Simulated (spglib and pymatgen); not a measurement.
A powder of ZrGeTe is tetragonal.

Simulated powder pattern, Fe Kα, λ = 1.93735 Å (kinematic, ideal powder, no thermal factors, no anomalous dispersion; the 18 strongest lines at most, above 1 %, up to 2θ = 90°):

```csv
2θ (°),I/Imax (%)
10.98,15
22.06,12
33.35,27
37.43,100
42.72,29
44.24,40
45.36,22
48.59,86
54.93,37
57.15,5.8
62.00,42
63.78,10
65.81,21
72.26,12
74.72,29
80.09,9.0
87.48,22
89.32,7.3
```

**Question.** Index the lines and give the lattice centring and cell parameters.

**Answer.** Centring P, a = b = 3.761 Å, c = 10.126 Å, α = β = γ = 90.00°. Lines: 10.98° (001), 22.06° (002), 33.35° (003), 37.43° (102), 42.72° (110), 44.24° (111), 45.36° (103), 48.59° (112), 54.93° (104), 57.15° (005), 62.00° (200), 63.78° (114), 65.81° (105), 72.26° (203), 74.72° (212), 80.09° (213), 87.48° (214), 89.32° (205). The structure behind the pattern has space group P4/nmm, origin choice 1 (No. 129); the lines alone need not fix it.

Structure: Materials Project mp-3208, relaxed with DFT. Analysis: spglib and pymatgen, 0.01 Å.
